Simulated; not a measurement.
### Question
Each is relaxed and computed with plane-wave PAW r²SCAN. Which is the only one with a gap?
A. Ba2YOsO6, I4/mmm (Pearson symbol tI20)
B. YCo2Ge2, I4/mmm (Y on 2a, Co on 4d, Ge on 4e)
C. YSi2Ni2, I4/mmm (Si on 4e, Ni on 4d, Y on 2a)
D. YSi2Au2, I4/mmm (Y on 2a, Si on 4e, Au on 4d)

### Answer
A, Ba2YOsO6, I4/mmm (Pearson symbol tI20). Ba2YOsO6: gap 0.72 eV (indirect); YSi2Au2: metal; YCo2Ge2: metal; YSi2Ni2: metal. Spin orders computed, not proven ground states: Ba2YOsO6, I4/mmm (Pearson symbol tI20) antiferromagnetic. Standing as an ambient phase not checked: Ba2YOsO6, I4/mmm (Pearson symbol tI20); YSi2Au2, I4/mmm (Y on 2a, Si on 4e, Au on 4d); YCo2Ge2, I4/mmm (Y on 2a, Co on 4d, Ge on 4e); YSi2Ni2, I4/mmm (Si on 4e, Ni on 4d, Y on 2a). Began spin-polarised and lost the moments: YSi2Ni2, I4/mmm (Si on 4e, Ni on 4d, Y on 2a). All cells were relaxed under the symmetry of their starts (and spin orders); stability against distortions was not tested throughout. Rows with no word on spin ran without spin polarisation. Scalar-relativistic: spin–orbit coupling is off unless named, which matters more the heavier the elements.

Potentials: the later of the program's two PAW sets.
